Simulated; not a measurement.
LiAt (space group P6_3mc, from a cell of LiI)

Level of theory: DFT, PBEsol, scalar-relativistic, no spin polarisation; plane waves to 600 eV with PAW datasets, 6×6×4 k-mesh, Gaussian smearing of 0.05 eV; PAW files: the program's generated set soft_2.

```
At Li
1.0
     4.65486    0.00000    0.00000
    -2.32743    4.03123    0.00000
     0.00000    0.00000    7.47291
At Li
2 2
Direct
  0.33333 0.66667 0.37721
  0.66667 0.33333 0.87721
  0.33333 0.66667 0.99779
  0.66667 0.33333 0.49779
```

The start was a prototype's sites filled with these elements, not a measured cell.

The cell has space group P6_3mc (read at 0.01 Å). In it the stress is -0.02, -0.02, 0.05, 0.00, 0.00, 0.00 GPa and the largest force component 0.003 eV/Å. Each change below starts from this cell, without further relaxation. Stress is in GPa, positive in compression, in the order xx, yy, zz, yz, xz, xy; energies are counted from the cell above.

Task: What happens when atom 4 (Li) is moved by 0.20 Å along z?

Result: The energy changes by 48.0 meV per cell, and the force on it along the shift is -0.536 eV/Å (−F/u = 2.68 eV/Å²). Stress: -0.29, -0.29, 0.98, 0.00, 0.00, 0.00. The gap on the mesh goes from 3.07 eV to 3.03 eV.
| atom | Fx (eV/Å) | Fy | Fz |
| --- | --- | --- | --- |
| At1 | 0.000 | 0.000 | 0.102 |
| At2 | 0.000 | 0.000 | 0.376 |
| Li3 | 0.000 | 0.000 | 0.059 |
| Li4 | 0.000 | 0.000 | -0.536 |
In a harmonic crystal the energy would rise by −½F·u = ½ × 2.68 × 0.20² eV = 53.6 meV, close to the run's value; the rest is anharmonic or numerical.

Task: A single strain component, atoms carried along, gave the stress 0.11, 0.11, 0.75, 0.00, 0.00, 0.00. Which component, and about how large?

Result: An engineering strain of -2 % in zz; the energy changes by 6.7 meV per cell.

Semilocal functionals underestimate band gaps, commonly by a third or more. Spin–orbit coupling, which matters for such heavy elements, is left out. The cutoff lies a little under the one recommended for one of the datasets.

Time and hardware: 3 timed runs behind this (PBEsol single point; inputs of 4 atoms) needed 16 to 58 s of wall time each, on 4 threads of Arm Neoverse N1. Launch command: `dft run input.yaml --threads 4 --pin off --max-ram 4096MiB --backend cpu --events-out ev --progress --plain --runs-dir out`. The hosts were shared, so the times are rough. The program was a development build.
